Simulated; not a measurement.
TeO₂:
```cif
data_O8Te4
_chemical_formula_sum 'Te4 O8'
_space_group_name_H-M_alt 'P212121'
_space_group_IT_number 19
_space_group_name_Hall 'P 2ac 2ab'
_cell_length_a 4.29518
_cell_length_b 4.94037
_cell_length_c 8.56497
_cell_angle_alpha 90.000
_cell_angle_beta 90.000
_cell_angle_gamma 90.000
loop_
_atom_site_label
_atom_site_type_symbol
_atom_site_symmetry_multiplicity
_atom_site_Wyckoff_symbol
_atom_site_fract_x
_atom_site_fract_y
_atom_site_fract_z
_atom_site_occupancy
Te1 Te 4 a 0.36278 0.02828 0.60159 1
O1 O 4 a 0.27801 0.35954 0.45994 1
O2 O 4 a 0.18055 0.77099 0.28528 1
```

Relaxed with PBEsol.

Q: Decompose the optical modes at the zone centre into irreducible representations, and say which are infrared and Raman allowed.

A: Point group 222: Γ_opt = 9A + 8B1 + 8B2 + 8B3. Infrared: B1, B2, B3. Raman: A, B1, B2, B3.

Q: Assign frequencies (DFPT, the unnamed program at the PBEsol level (PAW); without the LO–TO term).

A: A 56, B1 85, B2 102, A 115, B3 130, B1 137, B3 143, B2 156, A 157, A 173, B2 178, B1 196, B3 202, A 209, B2 266, B1 275, B3 285, A 293, B2 294, B3 298, B1 346, A 408, B3 412, B1 417, B2 500, A 559, B3 570, B1 628, A 641, B2 661, B2 686, B1 735, B3 776 cm⁻¹.

Subscripts of B labels follow the axes of the standard setting.

Space group P2_12_12_1. The workflow started from a Materials Project entry (that database holds measured and hypothetical structures alike); the Crystallography Open Database files this formula in space group No. 19, but the cells were not matched. Whether it is the stable phase at ambient conditions was not checked. The PBEsol relaxation kept the symmetry of its start; phonons on a q-mesh show no instability. Scalar-relativistic: spin–orbit coupling is off unless named, which matters more the heavier the elements.

Potentials: the earlier of the program's two PAW sets. The files were generated under PBE; for other functionals the program regenerates the frozen cores, and for LDA and PBEsol the local potential too.
